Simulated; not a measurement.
### Question
NiO (nearly rock salt, R-3m) is relaxed with PBE in a plane-wave PAW code. What lattice parameters of the conventional cell result?

### Answer
a = 2.972 Å, c = 7.231 Å.

These are the values of the symmetrised cell.

### Question
Is it a metal or does it have a gap at this level?

### Answer
A gap of 0.94 eV, indirect.

The cell lies within 0.08 Å of space group Fm-3m (rock salt), so the lower symmetry may be a remainder of the relaxation or due to the spin order. The PBE relaxation kept the symmetry of its start, as lowered by the spin order. Spin order of the final state: antiferromagnetic, chosen from 3 collinear starts compared on coarse meshes (ties went to the first, and starts can fall back to one state), not a proven ground state. Textbook magnetic order: antiferromagnetic. No Hubbard U is applied.

Potentials: the earlier of the program's two PAW sets.
